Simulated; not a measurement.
# Computed properties of K₂PtCl₄

K$_{2}$PtCl$_{4}$:
```
K2PtCl4
1.0
    6.95707     0.00000     0.00000
    0.00000     6.95707     0.00000
    0.00000     0.00000     4.13036
K Pt Cl
2 1 4
Direct
  0.00000   0.50000   0.50000
  0.50000   0.00000   0.50000
  0.00000   0.00000   0.00000
  0.23330   0.76670   0.00000
  0.76670   0.23330   0.00000
  0.23330   0.23330   0.00000
  0.76670   0.76670   0.00000
```

Space group P4/mmm (No. 123); conventional cell a = 6.9571 Å, b = 6.9571 Å, c = 4.1304 Å, α = 90.00°, β = 90.00°, γ = 90.00°.

Method: plane-wave PAW PBEsol. Structure relaxed to zero pressure with the same functional. Other levels are named where they apply.

Cell and energy:

```json
{
  "volume_per_atom": "28.56 Å³",
  "density": "3.45 g/cm³",
  "Formation energy from the elements (no fitted shifts)": "-1.33 eV/atom"
}
```

Electronic structure:

```json
{
 "band_gap": "1.85 eV (smallest direct gap 1.88 eV)",
 "valence_band_maximum": "at X",
 "conduction_band_minimum": "at M",
 "electron_effective_mass": "0.61, 0.61, 5.6 mₑ (principal values)",
 "Electron effective mass with spin–orbit coupling": "0.64, 0.64, 5.9 mₑ (principal values)",
 "hole_effective_mass": "3.1, 4.5, 11 mₑ (principal values)",
 "Hole effective mass with spin–orbit coupling": "3.2 mₑ (isotropic)",
 "HSE06 gap on the PBEsol cell": "3.46 eV",
 "Gap with spin–orbit coupling": "1.61 eV"
}
```

Mechanics:

```json
{
 "Bulk modulus (Birch–Murnaghan fit)": "14.0 GPa",
 "Pressure derivative B′": "5.6",
 "Elastic constants (relaxed ions, GPa)": "C11 = 30.1, C12 = 5.8, C13 = 7.7, C33 = 23.5, C44 = 7.1, C66 = 6.4",
 "mechanical_stability": "stable (all eigenvalues of C positive)",
 "hill_bulk_and_shear_moduli": "14.0 and 8.1 GPa",
 "Young's modulus": "20.4 GPa",
 "Poisson's ratio": "0.26",
 "debye_temperature_from_the_elastic_constants": "166 K"
}
```

Dielectric response:

```json
{
 "Electronic dielectric constant ε∞ (DFPT)": "2.96 (xx = yy), 2.55 (zz)",
 "Static dielectric constant ε0 (ions relaxed, cell fixed)": "5.86 (xx = yy), 4.65 (zz)",
 "Born charges (a third of the trace)": "K +1.19, Pt +0.42, Cl -0.70 e"
}
```

Phonons:

```json
{
 "Highest zone-centre frequency (without LO–TO term)": "334 cm⁻¹",
 "zone_centre_stability": "no imaginary mode at Γ"
}
```

The first step of the workflow began from a Materials Project structure, measured or hypothetical; the Crystallography Open Database files this formula in space group No. 123, but the cells were not matched. Whether it is the stable phase at ambient conditions was not checked. The PBEsol relaxation kept the symmetry of its start. The run is not spin-polarised. The references are the lowest solids computed at this level, not always the standard phases (solids in place of the gases). Spin–orbit coupling is left out wherever it is not named.

Potentials: the later of the program's two PAW sets.
